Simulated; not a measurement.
Input:

Input:
```yaml
crystal:
  lattice:
    - [0.0, 4.2535755644, 4.2535755644]
    - [4.2535755644, 0.0, 4.2535755644]
    - [4.2535755644, 4.2535755644, 0.0]
  atoms:
    - { symbol: Rb, position: [0.75, 0.75, 0.75] }
    - { symbol: Rb, position: [0.25, 0.25, 0.25] }
    - { symbol: H, position: [0.8071248891, 0.8071248891, 0.1928751109] }
    - { symbol: H, position: [0.1928751109, 0.1928751109, 0.8071248891] }
    - { symbol: H, position: [0.1928751109, 0.8071248891, 0.8071248891] }
    - { symbol: H, position: [0.8071248891, 0.1928751109, 0.1928751109] }
    - { symbol: H, position: [0.8071248891, 0.1928751109, 0.8071248891] }
    - { symbol: H, position: [0.1928751109, 0.8071248891, 0.1928751109] }
    - { symbol: Pt, position: [0.0, 0.0, 0.0] }
kpoints:
  mp_grid: { grid: [6, 6, 6] }
hamiltonian:
  xc: r2scan
  pseudopotentials: { kind: paw }
scf:
  occupations: { method: gaussian, width: 0.01 }
relax:
  f_tol: 0.01
  max_steps: 60
  cell: { stress_tol: 0.015 }
output: { eigenvalues: true }
```

Output (shortened):

```
Pseudopotential: Rb, paw, valence charge 9
Pseudopotential: H, paw, valence charge 1
Pseudopotential: Pt, paw, valence charge 18
Functional definition: r2SCAN
Crystal: 9 atoms, lattice volume = 153.919 Å³
Basis set: ecut = 500 eV, 3839 PW (Γ), exchange–correlation on 180×180×180 points (64 copies of the dense FFT grid, shifted against one another)
Bands: 30, of which v1, the nominal top of the filled ones, is band 21 counted from 1 (20 counted from 0)
Symmetry: 48 space group operations
Space group: Fm-3m (ITA 225), of the structure as read, at distance tolerance 5.4e-5 Å
k-points: 16 of 216
SCF iter   1: F=—  HF=-19192.742336 eV  |F-HF|=—  |Δ(HF+E_count)|=         —  Δρ=3.94e-3  dr2=1.38e-2  dr2_τ=1.04e-1  ethr=1.77e-3  ⟨swp⟩=7.0  Hψ=2412  notcnv=0
preconditioner: auto → Resta (q_TF=auto, 2.197 Å⁻¹)
SCF iter   2: F=—  HF=-19192.715030 eV  |F-HF|=—  |Δ(HF+E_count)|=   2.73e-2  Δρ=2.62e-3  dr2=3.18e-3  dr2_τ=8.28e-4  ethr=3.28e-5  ⟨swp⟩=3.3  Hψ=1066  notcnv=0  defer=54
SCF iter   3: F=—  HF=-19192.716227 eV  |F-HF|=—  |Δ(HF+E_count)|=   1.20e-3  Δρ=1.23e-3  dr2=6.54e-4  dr2_τ=1.99e-4  ethr=7.57e-6  ⟨swp⟩=2.4  Hψ=658  notcnv=0  defer=54
SCF iter   4: F=—  HF=-19192.716649 eV  |F-HF|=—  |Δ(HF+E_count)|=   4.21e-4  Δρ=1.16e-4  dr2=1.71e-5  dr2_τ=3.06e-6  ethr=1.56e-6  ⟨swp⟩=2.2  Hψ=748  notcnv=0  defer=54
SCF iter   5: F=—  HF=-19192.716772 eV  |F-HF|=—  |Δ(HF+E_count)|=   1.23e-4  Δρ=4.39e-5  dr2=1.88e-6  dr2_τ=3.02e-7  ethr=4.07e-8  ⟨swp⟩=2.0  Hψ=698  notcnv=0  defer=54
SCF iter   6: F=—  HF=-19192.716775 eV  |F-HF|=—  |Δ(HF+E_count)|=   3.92e-6  Δρ=6.76e-6  dr2=1.14e-7  dr2_τ=5.68e-9  ethr=4.47e-9  ⟨swp⟩=2.3  Hψ=671  notcnv=0  defer=54
SCF iter   7: F=-19192.716776 eV  HF=-19192.716776 eV  |F-HF|=2.53e-8  |Δ(HF+E_count)|=   3.26e-7  Δρ=1.52e-6  dr2=1.24e-8  dr2_τ=3.16e-10  ethr=2.38e-10  ⟨swp⟩=11.2  Hψ=2485  notcnv=0
SCF 1 converged in 7 iterations: F = -19192.716776 eV  dr2 = 1.24e-8
relax step   1: F+E_penalty+E_count = -19192.71677579 eV  Δ(F+E_penalty+E_count) = +0.000e0 eV  max|allowed force component| = 4.052e-3 eV/Å  Δτ_max = 0.0000 Å  P = +0.001 GPa  Ω = 153.919 Å³  (7 SCF iters, dr2 threshold 1.00e-7 eV, accepted)
Crystal: 9 atoms, lattice volume = 153.919 Å³
iter 1 solved again at ethr=2.09e-7 eV; its pass at ethr=3.10e-3 eV (dr2=8.79e-5 eV) is discarded
SCF iter   1: F=—  HF=-19192.716666 eV  |F-HF|=—  |Δ(HF+E_count)|=         —  Δρ=1.87e-6  dr2=1.36e-8  dr2_τ=1.29e-9  ethr=2.09e-7  ⟨swp⟩=3.9  Hψ=3922  notcnv=0
preconditioner: auto → Resta (q_TF=auto, 2.197 Å⁻¹)
SCF iter   2: F=—  HF=-19192.716776 eV  |F-HF|=—  |Δ(HF+E_count)|=   1.09e-4  Δρ=1.26e-6  dr2=6.76e-9  dr2_τ=5.57e-10  ethr=3.24e-11  ⟨swp⟩=3.9  Hψ=1191  notcnv=0
SCF iter   3: F=—  HF=-19192.716776 eV  |F-HF|=—  |Δ(HF+E_count)|=   1.28e-8  Δρ=7.97e-7  dr2=2.36e-9  dr2_τ=3.99e-10  ethr=1.61e-11  ⟨swp⟩=2.0  Hψ=624  notcnv=0
SCF iter   4: F=—  HF=-19192.716776 eV  |F-HF|=—  |Δ(HF+E_count)|=   2.48e-9  Δρ=7.54e-7  dr2=5.70e-10  dr2_τ=3.94e-10  ethr=5.62e-12  ⟨swp⟩=2.0  Hψ=624  notcnv=0
SCF iter   5: F=—  HF=-19192.716776 eV  |F-HF|=—  |Δ(HF+E_count)|=  5.46e-11  Δρ=4.09e-7  dr2=1.33e-10  dr2_τ=5.44e-11  ethr=1.36e-12  ⟨swp⟩=2.2  Hψ=746  notcnv=0
SCF iter   6: F=-19192.716776 eV  HF=-19192.716776 eV  |F-HF|=3.64e-12  |Δ(HF+E_count)|=  1.46e-11  Δρ=2.00e-8  dr2=2.72e-13  dr2_τ=4.35e-14  ethr=1.00e-12  ⟨swp⟩=5.5  Hψ=2122  notcnv=0
SCF 2 converged in 6 iterations: F = -19192.716776 eV  dr2 = 2.72e-13
relax step   2: F+E_penalty+E_count = -19192.71677579 eV  Δ(F+E_penalty+E_count) = -3.209e-9 eV  max|allowed force component| = 4.037e-3 eV/Å  Δτ_max = 0.0000 Å  P = +0.001 GPa  Ω = 153.919 Å³  stress off target by 1.14e-3 GPa  SCF on the basis re-selected at …
basis re-selected at this cell: Δ(F+E_penalty+E_count) = -3.209e-9 eV, ΔP = +0.000 GPa vs the last step
the relaxation is at rest under the 48 symmetry operations that the run kept from its start: a minimum is not shown …
SCF converged after 6 iterations
Free energy (F): -19192.716776 eV
Harris-Foulkes:  -19192.716776 eV  (|F-HF|=3.64e-12)
Internal energy: -19192.716776 eV  (E = F + TS)
E sigma→0 (E₀):  -19192.716776 eV
Fermi energy:    3.565475 eV
--- Per-component energies (eV) ---
  E_band       = -690.420626
  E_kinetic    = 1104.620062
  E_local      = -4873.384100  (includes V_loc(G=0)·N_el)
  E_nonlocal   = 548.500306
  E_hartree    = 1790.829455
  E_xc         = -556.742596
  E_vxc        = -720.331895  (∫ρ·V_xc dr)
  E_paw        = -14750.339546  (= ΣΔE_a)
  E_vpaw       = -374.024115  (= ΣTr[D̂ρ^β])
  E_aug_tail   = -0.002530  (compensation charges beyond the density's cutoff)
  E_vtau       = 42.542741  (kinetic-family band-sum trace: ∫τ·v_τ [+ j·A + Jᵃ·Aᵃ] dr)
  E_ewald      = -2455.672477
  E_core_change = -0.525349  (= ΣΔE_core)
  E_smearing   =  0.000000  (= −TS)
  E_closure    = 0.000000  (closes the sum)
  Σ components = -19192.716776   (vs F -19192.716776, Δ=0.00e0)
  [band-id]    e_kinetic+e_local+e_nonlocal+2·e_hartree+e_vxc+e_vpaw+e_augmentation_tail+e_vtau = -690.420621   (vs E_band -690.420626, Δ=4.88e-6)
--- Forces (eV/Å), atoms counted from 1 ---
  atom   1  Rb     0.00000000     0.00000000     0.00000000
  atom   2  Rb     0.00000000     0.00000000     0.00000000
  atom   3  H      0.00000000     0.00000000    -0.00403694
  atom   4  H      0.00000000     0.00000000     0.00403694
  atom   5  H     -0.00403694     0.00000000     0.00000000
  atom   6  H      0.00403694     0.00000000     0.00000000
  atom   7  H      0.00000000    -0.00403694     0.00000000
  atom   8  H      0.00000000     0.00403694     0.00000000
  atom   9  Pt     0.00000000     0.00000000     0.00000000
  max |Σ_I F_I| component: 4.59e-17 eV/Å
--- Stress (GPa, compression-positive) ---
        0.001139       0.000000       0.000000
        0.000000       0.001139       0.000000
        0.000000       0.000000       0.001139
  P = ⅓ Tr σ = 0.0011 GPa (0.011 kbar)
--- Band table (eV; the first three rows and the last of 16) ---
  k-point 0: bands = ["-97.1455", "-50.6996", "-50.6996", "-50.6996", "-23.9439", "-23.9031", "-7.5930", "-7.5930", "-7.5930", "-7.3957", "-7.3957", "-7.3957", "-3.5580", "-2.5784", "-2.5784", "0.6929", "0.6929", "0.6929", "1.0651", "1.0651", "1.0651", …
  k-point 1: bands = ["-97.1455", "-50.6996", "-50.6996", "-50.6996", "-23.9410", "-23.9057", "-7.5898", "-7.5823", "-7.5823", "-7.4357", "-7.4120", "-7.4120", "-3.4541", "-2.5764", "-2.5764", "0.6696", "0.6879", "0.6879", "0.9748", "1.1253", "1.1253", …
  k-point 2: bands = ["-97.1455", "-50.6996", "-50.6996", "-50.6996", "-23.9332", "-23.9129", "-7.5896", "-7.5515", "-7.5515", "-7.5049", "-7.4540", "-7.4540", "-3.2453", "-2.5722", "-2.5722", "0.6267", "0.6794", "0.6794", "0.8099", "1.2480", "1.2480", …
  k-point 15: bands = ["-97.1455", "-50.6996", "-50.6996", "-50.6996", "-23.9260", "-23.9194", "-7.7648", "-7.6724", "-7.5832", "-7.4438", "-7.3646", "-7.3481", "-3.0295", "-2.5889", "-2.5475", "0.5915", "0.6102", "0.6690", "0.9185", "1.2115", "1.3354", …
--- Relaxed structure (1 steps of the walk, 1 accepted, 1 SCFs on fresh bases) ---
  F+E_penalty+E_count = -19192.71677579 eV   max|allowed force component| = 4.037e-3 eV/Å   (the final SCF, on the basis selected at the relaxed cell)
  cell:  # Å, volume = 153.9191 Å³
    - [0.0, 4.2535755644, 4.2535755644]
    - [4.2535755644, 0.0, 4.2535755644]
    - [4.2535755644, 4.2535755644, 0.0]
  atoms:
    - { symbol: Rb, position: [0.75, 0.75, 0.75] }
    - { symbol: Rb, position: [0.25, 0.25, 0.25] }
    - { symbol: H, position: [0.8071248891, 0.8071248891, 0.19287511089999998] }
    - { symbol: H, position: [0.1928751109, 0.1928751109, 0.8071248891] }
    - { symbol: H, position: [0.19287511089999998, 0.8071248891, 0.8071248891] }
    - { symbol: H, position: [0.8071248891, 0.19287511089999998, 0.19287511089999998] }
    - { symbol: H, position: [0.8071248891, 0.19287511089999998, 0.8071248891] }
    - { symbol: H, position: [0.19287511089999998, 0.8071248891, 0.19287511089999998] }
    - { symbol: Pt, position: [0.0, 0.0, 0.0] }
```

Cost: very roughly 27 core-seconds on shared cores.

The workflow started from a Materials Project entry (that database holds measured and hypothetical structures alike); the Crystallography Open Database copy checked does not list it. Whether it is the stable phase at ambient conditions was not checked. Symmetry was held in the r²SCAN relaxation; whether a distortion lowers the energy is not shown. The run is not spin-polarised. Scalar-relativistic: spin–orbit coupling is off unless named, which matters more the heavier the elements.

Potentials: the later of the program's two PAW sets.

The program is a plane-wave DFT code.
